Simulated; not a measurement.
In plane-wave PAW r²SCAN, MgSe in the zinc blende structure (F-43m) relaxes to a = 5.947 Å. Mg has 4 nearest neighbours from 2.58 Å (tetrahedral); Se has 4 nearest neighbours from 2.58 Å (tetrahedral). Against the elements it lies at -1.47 eV/atom, with no fitted shifts.

The Kohn–Sham gap is 3.33 eV (direct). The valence maximum lies at Γ and the conduction minimum at Γ. HSE06 on the same cell gives 3.62 eV. Gap from r²SCAN with spin–orbit coupling: 3.21 eV. The electron mass is 0.21 mₑ (isotropic).

The bulk modulus is 496 kbar. Bader charges are Mg +1.65, Se -1.65 e.

The first step of the workflow began from a Materials Project structure, measured or hypothetical; the Crystallography Open Database copy checked does not list it. COD files the formula under space group No. 225. Its standing as an ambient phase is unchecked. The r²SCAN relaxation kept the symmetry of its start; whether a distortion lowers the energy is not shown. The references are the lowest solids computed at this level, not always the standard phases. Spin–orbit coupling is left out wherever it is not named.

Potentials: the later of the program's two PAW sets.
